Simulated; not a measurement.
MgCdTe$_{2}$ in space group P-4m2 (No. 115; Mg on 1c, Cd on 1a, Te on 2g), PBE in a plane-wave PAW code, all energies at zero smearing, with the estimated change up to a 700 eV cutoff added, with one set of potentials and settings (totals compare only within such a set). Cell of 4 atoms (1 Mg, 1 Cd, 2 Te): -24140.854 eV.

| element | reference phase | E (eV/atom) |
|---|---|---|
| Mg | P6_3/mmc, 2 atoms in the cell | -1923.8026 |
| Cd | P6_3/mmc, 2 atoms in the cell | -8254.4547 |
| Te | P3_221, 3 atoms in the cell | -6979.9590 |

Formation energy per atom, worked out: (-24140.854 − 1×(-1923.8026) − 1×(-8254.4547) − 2×(-6979.9590))/4 = -0.670 eV/atom (-65 kJ per mol of atoms), at 0 K, without zero-point energy or fitted corrections.

The first step of the workflow began from a Materials Project structure, measured or hypothetical; the Crystallography Open Database copy checked does not list it. With Mg and Cd taken as one species the cell has the higher symmetry F-43m, so it may be an ordered model of a mixed-site phase. Its standing as an ambient phase is unchecked. The cell was relaxed with PBE under the symmetry of its start; whether a distortion lowers the energy is not shown. The references are the lowest solids computed at this level, not always the standard phases. Spin–orbit coupling is left out wherever it is not named.

Potentials: the later of the program's two PAW sets.
